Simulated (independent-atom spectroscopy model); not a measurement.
Electron backscattering and penetration of Cu₂P₂O₇

Material: Cu₂P₂O₇, density 4.166 g/cm³ (from a cell in the Crystallography Open Database). Simulated by single-scattering Monte Carlo in a thick homogeneous target (6000 tracks per energy, so values carry statistical noise): Dirac partial-wave elastic cross sections of free atoms and continuous slowing down by the Joy-Luo formula, without straggling or secondary electrons. Tracks are followed down to 3 % of the beam energy or 100 eV, whichever is larger.

Beam tilt 30° from the normal.

```csv
beam (keV),backscatter coefficient,mean exit energy / beam energy,depth holding 99 % of tracks (nm),median deposition depth (nm),radius holding 90 % of exits (nm)
5,0.24,0.64,200,66,130
7,0.24,0.65,350,110,220
30,0.25,0.65,4200,1400,2700
```

Run: 1.1 s of CPU time on 1 thread of Intel(R) Xeon(R) Processor @ 2.60GHz (shared host), peak memory 0.87 GiB.
